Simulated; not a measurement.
Ti2AlC:
```
CELL_PARAMETERS angstrom
      3.03739     0.00000     0.00000
     -1.51870     2.63046     0.00000
      0.00000     0.00000    13.63066
ATOMIC_POSITIONS crystal
  Ti 0.33333 0.66667 0.08335
  Ti 0.66667 0.33333 0.91665
  Ti 0.66667 0.33333 0.58335
  Ti 0.33333 0.66667 0.41665
  Al 0.33333 0.66667 0.75000
  Al 0.66667 0.33333 0.25000
  C  0.00000 0.00000 0.00000
  C  0.00000 0.00000 0.50000
```

Relaxed with PBEsol.

Question: Which orbitals make up the states near the Fermi level in plane-wave PAW PBEsol?

Answer: Within 0.5 eV of the Fermi level: Ti 3d 80 %, Al 3p 11 %. Projections are on Löwdin-orthogonalised atomic valence shells; empty p or d shells of many metals are not among them.

Question: Tabulate the density of states.

Answer: States/eV per cell of 8 atoms, in 0.25 eV bins, energy from the Fermi level.

```csv
E (eV),total,Ti 3d,C 2p,Al 3p
-7.85,0.20,0.00,0.01,0.01
-7.60,0.49,0.01,0.01,0.06
-7.35,0.81,0.03,0.02,0.14
-7.10,0.82,0.04,0.02,0.20
-6.85,0.83,0.05,0.02,0.25
-6.60,0.83,0.07,0.02,0.28
-6.35,0.84,0.08,0.02,0.30
-6.10,0.86,0.09,0.03,0.32
-5.85,0.89,0.11,0.04,0.33
-5.60,0.94,0.13,0.06,0.33
-5.35,1.12,0.19,0.13,0.35
-5.10,1.71,0.37,0.39,0.40
-4.85,2.68,0.69,0.94,0.39
-4.60,2.40,0.66,0.94,0.28
-4.35,3.45,1.01,1.43,0.34
-4.10,4.37,1.30,1.83,0.43
-3.85,4.58,1.29,1.76,0.60
-3.60,3.21,1.01,1.08,0.40
-3.35,4.87,1.67,1.92,0.35
-3.10,4.25,1.54,2.02,0.25
-2.85,9.17,3.28,4.76,0.54
-2.60,6.90,2.85,3.05,0.35
-2.35,8.23,3.80,3.81,0.24
-2.10,0.98,0.22,0.11,0.47
-1.85,1.49,0.38,0.13,0.73
-1.60,2.69,0.81,0.24,1.24
-1.35,6.05,2.90,0.39,2.08
-1.10,7.57,4.50,0.35,2.04
-0.85,7.43,4.55,0.17,2.11
-0.60,6.86,4.45,0.19,1.69
-0.35,4.03,3.07,0.11,0.56
-0.10,2.71,2.19,0.06,0.27
0.15,2.71,2.22,0.05,0.26
0.40,3.45,2.92,0.05,0.25
0.65,3.66,3.11,0.09,0.29
0.90,3.68,3.13,0.10,0.28
1.15,4.66,4.15,0.11,0.25
1.40,4.04,3.54,0.10,0.22
1.65,6.01,5.07,0.17,0.34
1.90,9.86,8.23,0.41,0.50
2.15,6.09,5.24,0.20,0.28
2.40,4.60,3.90,0.14,0.21
2.65,6.78,5.67,0.22,0.45
2.90,12.30,11.01,0.38,0.52
3.15,8.03,6.52,0.49,0.64
3.40,8.92,6.99,0.46,0.99
3.65,5.16,3.71,0.28,0.76
3.90,5.55,3.23,0.38,0.88
4.15,3.37,1.85,0.35,0.54
4.40,4.04,2.10,0.70,0.47
```

Space group P6_3/mmc. The first step of the workflow began from a Materials Project structure, measured or hypothetical; the Crystallography Open Database copy checked does not list it. Whether it is the stable phase at ambient conditions was not checked. The PBEsol relaxation kept the symmetry of its start; its stability against distortions is not shown here. The run is not spin-polarised.

Potentials: the earlier of the program's two PAW sets. The files were generated under PBE; for other functionals the program regenerates the frozen cores, and for LDA and PBEsol the local potential too.
